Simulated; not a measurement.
TaN4Si2 as a free-standing sheet: computed properties

TaN4Si2:
```xyz
7
Lattice="2.9671 0.0000 0.0000 -1.4835 2.5695 0.0000 0.0000 0.0000 40.0000" Properties=species:S:1:pos:R:3 pbc="T T F"
N      0.0000     1.7130    16.5006
Si     1.4835     0.8565    16.9906
N      1.4835     0.8565    18.7412
Ta     0.0000     0.0000    20.0000
N      1.4835     0.8565    21.2588
Si     1.4835     0.8565    23.0094
N      0.0000     1.7130    23.4994
```
The layer is periodic in x and y and isolated along z.

Method: PBE (plane waves, PAW). Lattice and atoms are relaxed at this level; other levels are named.

**Structure**

- In-plane lattice: a = 2.967 Å
- Distance between the outermost nuclei: 7.00 Å

**Electronic structure**

- Electronic character = metallic
- Work function = 5.55 eV
- Gap with spin–orbit coupling = none

**Phonons**

- Highest zone-centre frequency = 991 cm^-1
- Dynamical stability at Γ = no clearly imaginary mode

Space group P-6m2 (MA2Z4 (prismatic core, outer Z over the empty site)-type). The layer was typed in or built on a layer type; whether it exists free-standing was not checked. The PBE relaxation kept the symmetry of its start. The workflow began spin-polarised and lost its moments. The cell computed holds one magnetic atom, so no antiferromagnetic order was within reach. As this level gives no gap, phonon frequencies hold no LO–TO term and depend on the k-mesh and smearing (Fermi–Dirac, 0.1 eV here). Scalar-relativistic: spin–orbit coupling is off unless named, which matters more the heavier the elements.

Potentials: the later of the program's two PAW sets.
